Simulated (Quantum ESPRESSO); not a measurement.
Al₂GaSiNO₅ (made-up cell) (calculated)

Computed with Quantum ESPRESSO 7.5. Calculation on a made-up crystal cell, not a measurement, rerun at a higher cutoff and a denser mesh: periodic Kohn-Sham density functional theory in plane waves with PseudoDojo standard norm-conserving scalar-relativistic pseudopotentials, each functional with its own files (v0.5 for PBE, v0.4.1 for LDA and PBEsol), no spin polarisation, no spin-orbit coupling, atoms not relaxed, stress positive in tension, energies less a fixed whole-eV offset for each atom's element; levels are Kohn-Sham levels at fractions of this cell's reciprocal vectors, counted from the reference band (half the neutral cell's valence electrons, rounded up) at Gamma; error bars give the change to or from the runs named with them, not the error of the files; each bar is the largest change over components, and at least 0.002 eV, 0.002 eV per angstrom or 0.02 GPa; no dispersion term; energies are for the whole cell, and the offsets were chosen from early runs and are not element reference energies; machines and their load varied, so run times do not measure scaling.

Al₂GaSiNO₅ (made-up cell)

```
Al2GaSiNO5
1.0
      2.3956     1.3831     4.3791
     -2.3956     1.3831     4.3791
      0.0000    -2.7663     4.3791
Al Si Ga Al O N O
1 1 1 1 1 1 4
Direct
  0.34915 0.38964 0.33659
  0.11163 0.15935 0.19188
  0.66431 0.65237 0.59372
  0.86247 0.85901 0.82694
  0.58535 0.93808 0.25723
  0.21923 0.54929 0.93907
  0.95661 0.25090 0.54745
  0.41907 0.10830 0.75831
  0.75732 0.44904 0.05929
  0.06623 0.76221 0.44522
```

- lattice type: corundum
- functional: pbe
- cutoff: 1437 eV
- fermi dirac smearing: 0.025 eV
- scf tolerance: 1e-07 eV
- electrons removed: 0
- run command: mpirun -np 4 pw.x -nk 4 -in in
- run processor: AMD EPYC, Zen 5 class, virtual cores
- k mesh: 8 x 8 x 8, shifted by half a step
- stress yz: withheld
- stress yy: withheld
- pressure: withheld

Atoms:
```
atoms element  atom site  atom energy offset (eV)
           Al          1                      -64
           Si          2                     -115
           Ga          3                    -2080
           Al          4                      -64
            O          5                     -452
            N          6                     -283
            O          7                     -452
            O          8                     -452
            O          9                     -452
            O         10                     -452
```

## Withheld values
1. Al₂GaSiNO₅ (made-up cell): stress yz?
2. Estimate the stress yy of Al₂GaSiNO₅ (made-up cell).
3. Give the missing pressure for Al₂GaSiNO₅ (made-up cell).
4. Give the table of forces values for Al₂GaSiNO₅ (made-up cell).

## Answers
1. 6.604 GPa
2. -15.81 GPa
3. 17.69 GPa
4. 
Forces:
```
site  x (eV/Å)  y (eV/Å)  z (eV/Å)
   1     1.613    0.7019    -1.448
   2   -0.4238     6.183    0.4738
   3     0.384    -8.687     1.594
   4    -1.813    -2.993    0.5412
   5     -5.76      6.51    -3.789
   6     2.963   -0.7659     4.494
   7     2.539   -0.7099    -1.238
   8     1.814    -0.844   -0.8233
   9    0.3856    -1.636   -0.4003
  10    -1.701     2.241    0.5957
```

Further results for Al₂GaSiNO₅ (made-up cell):

* free energy less offsets: 3.627 eV
* scf iterations: 11
* smearing term minus ts: 0 eV
* stress xx: -23.91 GPa
* stress zz: -13.36 GPa
* stress xz: -1.327 GPa
* stress xy: 5.54 GPa
* reference band: 29
* error bar energy: 0.002892 eV
* error bar stress: 0.02 GPa
* error bar force: 0.002 eV/Å
* error bar next band up: 0.002 eV
* error bars from: change from the looser run of this cell
* wall time of scf and band steps on a shared machine: 335.4 s

Levels:
```
level k point  next band up (eV)
        Gamma               2.24
(1/2,1/2,1/2)              4.352
   (0.15,0,0)              2.715
   (0,0.15,0)              2.744
   (0,0,0.15)              2.746
```
